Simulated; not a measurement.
AlPt$_{3}$:
Space group Pm-3m (No. 221); a = b = c = 3.849 Å, α = β = γ = 90.00°

```json
[
 {"atom": "Al", "site": "1a", "symmetry": "m-3m", "x": "0.0000", "y": "0.0000", "z": "0.0000"},
 {"atom": "Pt", "site": "3c", "symmetry": "4/mm.m", "x": "0.0000", "y": "0.5000", "z": "0.5000"}
]
```

Relaxed with LDA.

Problem. Decompose the optical modes at the zone centre into irreducible representations, and say which are infrared and Raman allowed.

Solution. Point group m-3m: Γ_opt = 2T1u + T2u. Infrared: T1u. Raman: none.

Problem. Assign frequencies (DFPT, the unnamed program at the LDA level (PAW)).

Solution. T2u 103, T1u 172, T1u 225 cm⁻¹.

The first step of the workflow began from a Materials Project structure, measured or hypothetical; the Crystallography Open Database copy checked does not list it. Its standing as an ambient phase is unchecked. The LDA relaxation kept the symmetry of its start; whether a distortion lowers the energy is not shown. No spin polarisation was allowed. As this level gives no gap, phonon frequencies hold no LO–TO term and depend on the k-mesh and smearing (Fermi–Dirac, 0.1 eV here). Spin–orbit coupling is left out wherever it is not named.

Potentials: the later of the program's two PAW sets.
